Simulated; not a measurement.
Problem. Name crystals whose computed values (r²SCAN in a plane-wave PAW code) fall in these windows: electron conductivity mass (mₑ) 0.55 to 0.78; gap (eV) 3.6 to 4.7.

Solution. 

```tsv
crystal	electron conductivity mass (mₑ)	gap (eV)
Ba2YHO3, I4mm (Pearson symbol tI14)	0.68	4.14
CaO, rock salt	0.56	4.20
HfO2, rutile	0.76	4.53
Ba2YHO3, Immm (Pearson symbol oI14)	0.63	3.61
```
Others may fit too.

Typed or built starts, not in the databases checked: Ba2YHO3, I4mm (Pearson symbol tI14); Ba2YHO3, Immm (Pearson symbol oI14). Not the usual ambient phase: HfO2, rutile. All cells were relaxed under the symmetry of their starts (and spin orders); stability against distortions was not tested throughout. Named crystals with no word on spin ran without spin polarisation. Scalar-relativistic: spin–orbit coupling is off unless named, which matters more the heavier the elements.

Potentials: the earlier of the program's two PAW sets. The files were generated under PBE; for other functionals the program regenerates the frozen cores, and for LDA and PBEsol the local potential too.
